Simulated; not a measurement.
AlB₂ in space group P6/mmm (No. 191; Al on 1a, B on 2d), a = b = 2.974 Å, c = 3.229 Å, α = β = 90.00°, γ = 120.00°.

This is the LDA-relaxed structure.

Question: All from LDA (plane waves, PAW), unless another level is named. Predict the electronic character.

Answer: metallic (no gap).

Question: What about the formation energy from the elements (no fitted shifts)?

Answer: -7.2 kJ/mol-atom.

Question: What about the density of states at the Fermi level?

Answer: 0.12 states/eV per atom (mean over ±0.08 eV).

The LDA relaxation kept the symmetry of its start; of distortions, only those at the zone centre were tested. The references are the lowest solids computed at this level, not always the standard phases.

Potentials: the later of the program's two PAW sets.
